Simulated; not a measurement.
Structures of BeSi2: which is lowest?

Plane-wave DFT with scalar-relativistic PAW potentials, cutoff 420 eV, Γ-centred meshes chosen by cell and gap, Gaussian smearing with energies taken to zero width. Every cell was relaxed (cell and atoms) in a run of its own, within the symmetry of its start. Functional: PBE.

Relaxed structures (starts from databases or built by putting these elements on another compound's sites):
A. P6/mmm, 3 atoms in the computed cell, a = 4.266 Å, c = 2.486 Å; sites (symmetry × multiplicity) Be 6/mmm × 1, Si -6m2 × 2; start: built
B. R-3m, 3 atoms in the computed cell, a = 3.593 Å, c = 12.560 Å; sites (symmetry × multiplicity) Be -3m × 3, Si 3m × 6; start: built

Problem. Rank them by energy. Could pressure change the order?

Solution.
```csv
structure,group,E − E(lowest) (meV/atom),V (Å³/atom),gap on mesh (eV)
B,R-3m,0.0,15.60,0.00
A,P6/mmm,100,13.06,0.00
```

B is lowest, 100 meV/atom under A. A is denser by 2.54 Å³/atom, so pressure favours it: ΔE/ΔV, with ΔE in eV and 1 eV/Å³ = 160.2 GPa, gives about 6 GPa for equal enthalpy if both cells were rigid, a rough figure since the two compress differently. Other structures may lie lower than all of these, and vibrations aren't counted.

Time and hardware: of two timed runs behind this (PBE cell relaxation; inputs of 3 atoms), the shorter took 12 s of wall time and the longer 63 s, on one thread of Intel Xeon 6975P-C (Granite Rapids), where recorded. Some hosts were shared with other jobs. The program was a development build.
